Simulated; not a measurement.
Te$_{2}$Rh:
```yaml
crystal:
  lattice:
    - [3.93578, 0.00000, 0.00000]
    - [-1.96789, 3.40849, 0.00000]
    - [0.00000, 0.00000, 5.54707]
  atoms:
    - { symbol: Te, position: [0.33333, 0.66667, 0.24709] }
    - { symbol: Te, position: [0.66667, 0.33333, 0.75291] }
    - { symbol: Rh, position: [0.00000, 0.00000, 0.00000] }
```

Relaxed with r²SCAN. Special points in fractions of this cell's reciprocal vectors: Γ (0.000, 0.000, 0.000); M (0.500, 0.000, 0.000); K (0.333, 0.333, 0.000); A (0.000, 0.000, 0.500); L (0.500, 0.000, 0.500); H (0.333, 0.333, 0.500).

List the band energies nearest the Fermi level at these points for plane-wave PAW r²SCAN.

In eV from the Fermi level; about four levels below and three above (degenerate sets whole), none deeper than 8.9 eV; points with the same levels are listed once.

| k | below | above |
|---|---|---|
| Γ | -4.35 -4.35 -2.22 -2.22 -1.21 | 0.50 0.50 1.95 |
| M | -2.32 -1.84 -1.75 -1.23 | 1.56 3.32 5.41 |
| K | -2.02 -1.72 -0.69 -0.69 | 1.00 1.00 4.71 |
| A | -2.24 -2.24 -1.72 -0.02 -0.02 | 0.02 3.25 3.25 |
| L | -1.85 -1.57 -1.57 -0.26 | 1.81 2.83 5.38 |
| H | -2.75 -2.75 -1.97 -1.25 -1.25 | 2.99 2.99 7.58 7.58 |

Space group P-3m1. The first step of the workflow began from a Materials Project structure, measured or hypothetical; the Crystallography Open Database files this formula in space group No. 164, but the cells were not matched. Whether it is the stable phase at ambient conditions was not checked. The r²SCAN relaxation kept the symmetry of its start; its stability against distortions is not shown here. No spin polarisation was allowed. A crystal of weakly bound layers computed without a dispersion correction: the cell and the soft elastic constants depend strongly on that. With an odd number of electrons in the cell and no spin polarisation, the count alone makes it a metal. Spin–orbit coupling is left out wherever it is not named.

Potentials: the later of the program's two PAW sets.
